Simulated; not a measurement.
ZnO:
```cif
data_OZn
_chemical_formula_sum 'O1 Zn1'
_space_group_name_H-M_alt 'P 1'
_space_group_IT_number 1
_cell_length_a 2.97887
_cell_length_b 2.97887
_cell_length_c 2.97887
_cell_angle_alpha 60.000
_cell_angle_beta 60.000
_cell_angle_gamma 60.000
loop_
_space_group_symop_operation_xyz
  'x, y, z'
loop_
_atom_site_label
_atom_site_type_symbol
_atom_site_fract_x
_atom_site_fract_y
_atom_site_fract_z
_atom_site_occupancy
O1 O 0.00000 0.00000 0.00000 1
Zn1 Zn 0.50000 0.50000 0.50000 1
```

Relaxed with LDA.

Question: Give the optical modes at the zone centre with their infrared and Raman activity from DFPT, DFT-LDA with PAW potentials.

Answer: Transverse frequencies, without the LO–TO term; a row sums one degenerate level.

| ω (cm⁻¹) | degeneracy | IR ((D/Å)²/amu) | Raman (Å⁴/amu) | activity | symmetry |
|---|---|---|---|---|---|
| 245 | 3 | 30.99 | 0 | IR | T1u |

Question: How high does the top mode go among those that the LO–TO term moves?

Answer: 533 cm⁻¹ for q along x.

Space group Fm-3m (rock salt). This is a known high-pressure phase of the composition, computed here at zero pressure and temperature. The LDA relaxation kept the symmetry of its start; phonons on a q-mesh show no instability.

Potentials: the later of the program's two PAW sets.
